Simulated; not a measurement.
SiO2 in space group P4_12_12 (No. 92; Si on 4a, O on 8b) at seven volumes, the unnamed program at the PBEsol level (PAW), shape and atoms relaxed at each. One row is withheld.

| V (Å³/atom) | P (GPa) | gap on the k-mesh (eV) |
|---|---|---|
| 13.439 | 1.46 | 5.67 |
| 13.882 | 0.90 | 5.64 |
| 14.325 | 0.43 | 5.60 |
| 14.768 | 0.01 | 5.57 |
| 15.211 | ? | ? |
| 15.654 | -0.67 | 5.52 |
| 16.097 | -0.99 | 5.50 |

Fit the shown pressures and predict the withheld one.

P = (3/2)B₀(x^(7/2) − x^(5/2))[1 + (3/4)(B′ − 4)(x − 1)] with x = (V₀/V)^(2/3). Least squares on the six rows gives V₀ = 14.779 Å³/atom, B₀ = 13.1 GPa, B′ = 3.22. At V = 15.211, x = 0.9810 and P = -0.36 GPa. The run itself gave -0.38 GPa.

Do the same for the gap.

A parabola in y = ln(V/V₀) gives E_g = 5.57 + (-0.9)y + (1)y² eV; at y = 0.0288 that is 5.54 eV. The run gave 5.54 eV.

The cell was relaxed with PBEsol under the symmetry of its start.

Potentials: the earlier of the program's two PAW sets. The files were generated under PBE; for other functionals the program regenerates the frozen cores, and for LDA and PBEsol the local potential too.
